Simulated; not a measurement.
BaSrTi2O6 in space group Fm-3m (No. 225; Sr on 4a, Ti on 8c, O on 24d, Ba on 4b) under volume change, r²SCAN (plane waves, PAW), scaled uniformly.

```csv
V (Å³/atom),E − E(relaxed) (meV/atom),P (GPa),gap on the k-mesh (eV)
11.237,68.3,21.45,2.43
11.608,28.7,13.11,2.36
11.978,6.8,6.02,2.29
12.349,0.0,0.00,2.21
12.719,6.1,-5.12,2.14
13.090,23.1,-9.47,2.07
13.460,49.4,-13.16,2.00
```

Question: What does a third-order Birch–Murnaghan fit give for V₀, B₀ and B′?

Answer: V₀ = 12.35 Å³/atom, B₀ = 185 GPa, B′ = 4.4.

Question: How does the gap respond to pressure near equilibrium?

Answer: dE_g/d ln V ≈ -2.4 eV, so dE_g/dP = −(dE_g/d ln V)/B₀ ≈ 13 meV/GPa (for the gap sampled on this mesh).

The start of the workflow was typed in or built on a structure type; neither database checked (COD, Materials Project) lists it. Whether it is the stable phase at ambient conditions was not checked. The r²SCAN relaxation kept the symmetry of its start; its stability against distortions is not shown here. The workflow began spin-polarised and lost its moments. Scalar-relativistic: spin–orbit coupling is off unless named, which matters more the heavier the elements.

Potentials: the later of the program's two PAW sets.
